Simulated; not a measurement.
## La8Ru15: frames of a relaxation, V_Ru, charge +0, atoms relaxed at the host's cell

Computed with a plane-wave PAW code (scalar-relativistic, PAW set soft_2): PBE, no spin polarisation, 420 eV cutoff, k-mesh 3×3×3.

Positions in Å and forces in eV/Å; free energies count from the last frame.

```
23
Lattice="0.000 0.000 -7.711 0.000 7.711 0.000 7.711 0.000 0.000" Properties=species:S:1:pos:R:3:forces:R:3 pbc="T T T" step=1 dE=0.148eV
La    1.928    5.783   -5.783   -0.036   -0.036   -0.036
La    5.783    1.928   -5.783   -0.120   -0.120    0.074
La    5.783    5.783   -1.928   -0.120    0.074   -0.120
La    1.928    1.928   -1.928    0.074   -0.120   -0.120
La    0.000    3.856    0.000    0.036    0.036    0.036
La    3.856    0.000    0.000    0.120    0.120   -0.074
La    3.856    3.856   -3.856    0.120   -0.074    0.120
La    0.000    0.000   -3.856   -0.074    0.120    0.120
Ru    0.964    4.819   -2.892    0.000    0.000    0.000
Ru    0.964    0.964   -6.747    0.000    0.000    0.000
Ru    4.819    4.819   -6.747    0.000    0.000    0.000
Ru    4.819    2.892   -0.964    0.376   -0.015   -0.015
Ru    0.964    6.747   -0.964    0.000    0.063   -0.063
Ru    0.964    2.892   -4.819    0.000   -0.063    0.063
Ru    4.819    6.747   -4.819   -0.376    0.015    0.015
Ru    6.747    0.964   -0.964   -0.015    0.376   -0.015
Ru    2.892    4.819   -0.964    0.063    0.000   -0.063
Ru    2.892    0.964   -4.819    0.015   -0.376    0.015
Ru    6.747    4.819   -4.819   -0.063    0.000    0.063
Ru    6.747    2.892   -2.892   -0.015   -0.015    0.376
Ru    2.892    6.747   -2.892    0.015    0.015   -0.376
Ru    2.892    2.892   -6.747    0.063   -0.063    0.000
Ru    6.747    6.747   -6.747   -0.063    0.063    0.000
```

```
23
Lattice="0.000 0.000 -7.711 0.000 7.711 0.000 7.711 0.000 0.000" Properties=species:S:1:pos:R:3:forces:R:3 pbc="T T T" step=2 dE=0.018eV
La    1.892    5.747   -5.819    0.026    0.026    0.026
La    5.744    1.888   -5.717    0.066    0.066   -0.083
La    5.744    5.850   -1.967    0.066   -0.083    0.066
La    1.994    1.888   -1.967   -0.083    0.066    0.066
La    0.036    3.891    0.036   -0.026   -0.026   -0.026
La    3.895    0.040   -0.066   -0.066   -0.066    0.083
La    3.895    3.789   -3.816   -0.066    0.083   -0.066
La   -0.066    0.040   -3.816    0.083   -0.066   -0.066
Ru    0.964    4.819   -2.892    0.000    0.000    0.000
Ru    0.964    0.964   -6.747    0.000    0.000    0.000
Ru    4.819    4.819   -6.747    0.000    0.000    0.000
Ru    4.911    2.929   -0.927   -0.053    0.052    0.052
Ru    0.964    6.774   -0.991    0.000    0.050   -0.050
Ru    0.964    2.865   -4.793    0.000   -0.050    0.050
Ru    4.727    6.710   -4.856    0.053   -0.052   -0.052
Ru    6.784    1.056   -0.927    0.052   -0.053    0.052
Ru    2.918    4.819   -0.991    0.050    0.000   -0.050
Ru    2.855    0.872   -4.856   -0.052    0.053   -0.052
Ru    6.720    4.819   -4.793   -0.050    0.000    0.050
Ru    6.784    2.929   -2.800    0.052    0.052   -0.053
Ru    2.855    6.710   -2.984   -0.052   -0.052    0.053
Ru    2.918    2.865   -6.747    0.050   -0.050    0.000
Ru    6.720    6.774   -6.747   -0.050    0.050    0.000
```

```
23
Lattice="0.000 0.000 -7.711 0.000 7.711 0.000 7.711 0.000 0.000" Properties=species:S:1:pos:R:3:forces:R:3 pbc="T T T" step=4 dE=0.000eV
La    1.884    5.740   -5.827    0.016    0.016    0.016
La    5.759    1.903   -5.728    0.003    0.003   -0.012
La    5.759    5.839   -1.952    0.003   -0.012    0.003
La    1.983    1.903   -1.952   -0.012    0.003    0.003
La    0.043    3.899    0.043   -0.016   -0.016   -0.016
La    3.880    0.024   -0.055   -0.003   -0.003    0.012
La    3.880    3.800   -3.831   -0.003    0.012   -0.003
La   -0.055    0.024   -3.831    0.012   -0.003   -0.003
Ru    0.964    4.819   -2.892    0.000    0.000    0.000
Ru    0.964    0.964   -6.747    0.000    0.000    0.000
Ru    4.819    4.819   -6.747    0.000    0.000    0.000
Ru    4.908    2.936   -0.919   -0.001    0.004    0.004
Ru    0.964    6.791   -1.008    0.000    0.009   -0.009
Ru    0.964    2.848   -4.776    0.000   -0.009    0.009
Ru    4.731    6.703   -4.864    0.001   -0.004   -0.004
Ru    6.792    1.053   -0.919    0.004   -0.001    0.004
Ru    2.935    4.819   -1.008    0.009    0.000   -0.009
Ru    2.847    0.875   -4.864   -0.004    0.001   -0.004
Ru    6.703    4.819   -4.776   -0.009    0.000    0.009
Ru    6.792    2.936   -2.803    0.004    0.004   -0.001
Ru    2.847    6.703   -2.980   -0.004   -0.004    0.001
Ru    2.935    2.848   -6.747    0.009   -0.009    0.000
Ru    6.703    6.791   -6.747   -0.009    0.009    0.000
```

Wall-clock times: PBE single point (24 atoms), 5.3 s; PBE cell relaxation (6 atoms), 6.8 s; PBE relaxation (23 atoms), 29 s. They ran on 8 threads of Arm Neoverse V2. Launch command: `dft run input.yaml --threads 8 --pin off --max-ram 14336MiB --backend cpu --events-out ev --progress --plain --runs-dir out`. Each time covers all that its run computed. The machines were shared, and the program was a development build.
